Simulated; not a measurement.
A starting guess for Zr:

```xyz
2
Lattice="3.2300 0.0000 0.0000 -1.6150 2.7973 0.0000 0.0000 0.0000 5.1454" Properties=species:S:1:pos:R:3 pbc="T T T"
Zr     0.0000     1.8648     3.8590
Zr     1.6150     0.9324     1.2863
```

Problem. What pressure does DFT-r²SCAN with PAW potentials find here?

Solution. 1.1 GPa.

Problem. Cell and atoms are relaxed under the start's symmetry. What changes?

Solution. The volume grows by 1.2 % and the energy changes by -1 meV/atom; space group P6_3/mmc. Structure at the end of this first relaxation, on a 12×12×7 k-mesh:
```xyz
2
Lattice="3.2452 0.0000 0.0000 -1.6226 2.8105 0.0000 0.0000 0.0000 5.1576" Properties=species:S:1:pos:R:3 pbc="T T T"
Zr     0.0000     1.8736     3.8682
Zr     1.6226     0.9368     1.2894
```

The r²SCAN relaxation kept the symmetry of its start. The run is not spin-polarised.

Potentials: the later of the program's two PAW sets.
